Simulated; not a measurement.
Q: Volume from PBE minus that from PBEsol (% of the latter), each on its own relaxed cell (plane waves, PAW; no spin–orbit coupling, no Hubbard U), over 13 phases of the class «magnetic crystals»: what sign and size do you expect?

A: Mean 4.2 %, median 3.9 %, mean absolute 4.2 %; eight in ten lie between 3.4 and 5.3 %, and 100 % are above zero.

Some cases that may be named, with their rank among the 13 from the lowest: VO2, rutile 3.4 % (rank 2); Mn3SiN, anti-perovskite 3.4 % (rank 3); CoPtW, P3m1 (Co on 1a, Pt on 1b, W on 1c) 3.9 % (rank 7); Mn3GeN, anti-perovskite 3.9 % (rank 8); NiO, nearly rock salt 5.4 % (rank 12); V, diamond 6.1 % (rank 13).

The phases are those computed here (of each formula those with measured values and the lowest at some level), not a balanced benchmark, and neither functional is the truth. Pairs that end in unlike spin orders or unlike minima (c/a over 6 % apart, 30 % for weakly bound crystals), magnets with 4f shells, solids of gases and phases set aside for tests are left out.

13 of the phases carry moments, in the orders computed and without U.

Spin orders computed, not proven ground states: VO2, rutile with PBE ferromagnetic; VO2, rutile with PBEsol ferromagnetic; Mn3SiN, anti-perovskite with PBE ferromagnetic; Mn3SiN, anti-perovskite with PBEsol ferromagnetic; CoPtW, P3m1 (Co on 1a, Pt on 1b, W on 1c) with PBE ferromagnetic; CoPtW, P3m1 (Co on 1a, Pt on 1b, W on 1c) with PBEsol ferromagnetic; Mn3GeN, anti-perovskite with PBE ferromagnetic; Mn3GeN, anti-perovskite with PBEsol ferromagnetic; NiO, nearly rock salt with PBE antiferromagnetic; NiO, nearly rock salt with PBEsol antiferromagnetic; V, diamond with PBE ferromagnetic; V, diamond with PBEsol ferromagnetic. Typed or built starts, not in the databases checked: Mn3SiN, anti-perovskite; CoPtW, P3m1 (Co on 1a, Pt on 1b, W on 1c); Mn3GeN, anti-perovskite; V, diamond. Not the usual ambient phase: VO2, rutile; V, diamond. All cells were relaxed under the symmetry of their starts (and spin orders); stability against distortions was not tested throughout. Cells of antiferromagnets are given as chemical subcells. No Hubbard U is applied. Spin–orbit coupling is left out wherever it is not named.

Potentials: the earlier of the program's two PAW sets. The files were generated under PBE; for other functionals the program regenerates the frozen cores, and for LDA and PBEsol the local potential too.

The program is a plane-wave DFT code.
